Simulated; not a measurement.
## RaAg, relaxed from a CuAu-type start to space group Pm-3m (read at 0.02 Å)

Level of theory: DFT, r²SCAN, scalar-relativistic, no spin polarisation; plane waves to 600 eV with PAW datasets, 8×8×8 k-mesh, Gaussian smearing of 0.05 eV. The datasets are the program's generated set soft_2.

```cif
data_structure
_symmetry_space_group_name_H-M 'P 1'
_symmetry_Int_Tables_number 1
_cell_length_a 4.2160
_cell_length_b 4.2160
_cell_length_c 4.2241
_cell_angle_alpha 90.000
_cell_angle_beta 90.000
_cell_angle_gamma 90.000
_cell_volume 75.08
loop_
_atom_site_label
_atom_site_type_symbol
_atom_site_fract_x
_atom_site_fract_y
_atom_site_fract_z
_atom_site_occupancy
Ra1 Ra 0.00000 0.00000 0.00000 1
Ag1 Ag 0.50000 0.50000 0.50000 1
```

This is a trial structure made by placing the elements on a prototype's sites, so it needn't be the stable form.

The cell above was scaled in volume, and shape and atoms were relaxed at each volume within its symmetry. Energies are counted from the cell above.

Cell and atoms are those of this level's equilibrium.

| V (Å³/atom) | ΔE (meV/atom) | P (GPa) |
| --- | --- | --- |
| 36.04 | 5.0 | 1.02 |
| 36.79 | ? | ? |
| 37.54 | 0.0 | 0.00 |
| 38.29 | 0.9 | -0.44 |
| 39.04 | 3.9 | -0.84 |
| 40.17 | 11.6 | -1.37 |

Task: Fill in the withheld row.

Result: ΔE (meV/atom): 1.3, P (GPa): 0.49.

Task: What do the points give for the equilibrium volume, the bulk modulus and its pressure derivative (third-order Birch–Murnaghan)?

Result: V0 = 37.59 Å³/atom, B0 = 24 GPa, B0′ isn't fixed: the energies give 4.3, and a fit of the pressures differs by over 0.35.

B0·V0 = 23.6 GPa × 37.59 Å³ = 5.54 eV/atom sets the scale: near the minimum ΔE ≈ ½ B0 V0 x², with x = V/V0 − 1, and a pressure of 0.24 GPa squeezes the volume by about 1 %. At the ends of the curve: x = −4.1 % predicts 4.7 meV/atom and the run gives 5.0; x = +6.9 % predicts 13.1 meV/atom and the run gives 11.6. The lopsidedness is anharmonic: atoms resist being pushed together more than being pulled apart.

Scalar-relativistic only: spin–orbit splittings of the heavy atoms' levels are missing. The run is a metal.

Wall times with 2 atoms in the input, where recorded: r2SCAN fixed-volume relaxation (5 runs), 33 to 40 s each; r2SCAN single point, 71 s. They ran on 2 threads (processor not recorded). This isn't a like-for-like benchmark. The program was a development build.
